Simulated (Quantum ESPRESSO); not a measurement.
Kohn-Sham bands of Te₂W monolayer

```
Te2W
1.0
    3.56155     0.00000     0.00000
   -1.78078     3.08439     0.00000
    0.00000     0.00000    17.58768
Te W
2 1
Direct
  0.33333   0.66667   0.89801
  0.33333   0.66667   0.10199
  0.66667   0.33333   0.00000
```

Cell from Materials Project (mp-1019322), symmetrised, no further relaxation. Method: PBEsol plane waves in Quantum ESPRESSO 7.5 (PseudoDojo norm-conserving files, 66 Ry, no spin polarisation, no spin-orbit coupling), Bloch states on a 12×12×1 mesh through Γ, Wannier90 4.0.1. Density: 12×12×1 mesh, cold smearing 0.01 Ry. The layer is cut from the bulk entry, unrelaxed, and repeats every 17.6 Å along c. Spin-orbit coupling is left out although heavy elements are present.

Energies are relative to the valence-band maximum; weights are on the orthonormalised atomic waves of the pseudopotential files, averaged over the group. 46 electrons a cell are treated as valence.

```csv
bands,from (eV),to (eV),filling,weight on atomic waves
1,-73.93,-73.93,filled,(withheld)
2–4,-38.20,-38.12,filled,(withheld)
5–14,-36.54,-36.46,filled,(withheld)
15–16,-13.03,-10.34,filled,(withheld)
17–23,-5.92,0.00,filled,(withheld)
```

### Question
Which atomic shells make up each group?

### Answer

- 1, weight on atomic waves: W 5s 98 %
- 2–4, weight on atomic waves: W 5p 98 %
- 5–14, weight on atomic waves: Te 4d 100 %
- 15–16, weight on atomic waves: Te 5s 80 %, W 5d 8 %, W 6s 7 %
- 17–23, weight on atomic waves: Te 5p 57 %, W 5d 35 %

The Kohn-Sham gap over both meshes and the path is 1.01 eV.
